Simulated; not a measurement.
### Question
Name crystals whose computed values (the unnamed program at the PBEsol level (PAW)) fall in these windows: highest Γ mode, no LO–TO term (cm⁻¹) 810 to 1100; B₀ by P(V) fit (GPa) 170 to 210.

### Answer


```csv
crystal,"highest Γ mode, no LO–TO term (cm⁻¹)",B₀ by P(V) fit (GPa)
"AlSi3C3N, P3m1 (Pearson symbol hP8)",926,187
"AlSiCN, P3m1 (Pearson symbol hP16)",933,199
"AlSiCN, P3m1 (Pearson symbol hP8)",939,182
```
Others may fit too.

Built on a structure type that need not be the filed one of that space group: AlSiCN, P3m1 (Pearson symbol hP16); AlSiCN, P3m1 (Pearson symbol hP8). Typed or built starts, not in the databases checked: AlSi3C3N, P3m1 (Pearson symbol hP8). These are hypothetical cells, not known phases: AlSi3C3N and the hP16 AlSiCN are wurtzite-like stacks of AlN and SiC layers along c. All cells were relaxed under the symmetry of their starts (and spin orders); stability against distortions was not tested throughout.

Potentials: the earlier of the program's two PAW sets. The files were generated under PBE; for other functionals the program regenerates the frozen cores, and for LDA and PBEsol the local potential too.
